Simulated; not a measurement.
A starting guess for Nd:

```xyz
4
Lattice="3.6617 0.0000 0.0000 -1.8308 3.1711 0.0000 0.0000 0.0000 11.7814" Properties=species:S:1:pos:R:3 pbc="T T T"
Nd     0.0000     0.0000     0.0000
Nd     0.0000     0.0000     5.8907
Nd     0.0000     2.1141     2.9454
Nd     1.8308     1.0570     8.8361
```
Starting moments (μB, in the order of the atoms Nd Nd Nd Nd): 3.0 3.0 3.0 3.0.

Task: What pressure does plane-wave PAW LDA find here?

Result: -5.2 GPa.

Task: Cell and atoms are relaxed under the start's symmetry. What changes?

Result: The volume shrinks by 30.4 % and the energy changes by -219 meV/atom; space group P6_3/mmc. Structure at the end of this first relaxation, on a coarse k-mesh:
```xyz
4
Lattice="3.2478 0.0000 0.0000 -1.6239 2.8127 0.0000 0.0000 0.0000 10.4181" Properties=species:S:1:pos:R:3 pbc="T T T"
Nd     0.0000     0.0000     0.0000
Nd     0.0000     0.0000     5.2091
Nd     0.0000     1.8751     2.6045
Nd     1.6239     0.9376     7.8136
```

The LDA relaxation kept the symmetry of its start. The runs shown start from the moments given; the last run of the workflow is ferromagnetic, chosen from 3 collinear starts compared on coarse meshes (ties went to the first, and starts can fall back to one state), not a proven ground state. The 4f shell is in the valence, and the state reached may lie above the lowest one. No Hubbard U is applied. Spin–orbit coupling is left out wherever it is not named.

Potentials: the later of the program's two PAW sets.
